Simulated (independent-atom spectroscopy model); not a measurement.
k-ratios are calculated against notional pure-element standards by Monte Carlo with 8000 tracks; absorption is included, secondary fluorescence is not, and H to Be give no line.

Q: At 20 keV and take-off angle 52.5° a compound of density 4.563 g/cm³ gives the k-ratios Rb Lα 0.166, Gd Lα 0.463, S Kα 0.147. It holds only these elements. What is its simplest formula?

A: The composition follows by iterating the matrix correction: RbGdS₂, with mass fractions Rb 27.9 %, Gd 51.2 %, S 20.9 %. The matrix corrections, mass fraction over k-ratio, are Rb 1.68, Gd 1.11, S 1.42; the escaping fractions of the generated X-rays are Rb 0.44, Gd 0.94, S 0.54.

Run: 0.74 s of CPU time on 1 thread of Intel(R) Xeon(R) Processor @ 2.60GHz (shared host), peak memory 0.87 GiB. The time includes the standards where they had not yet been cached.
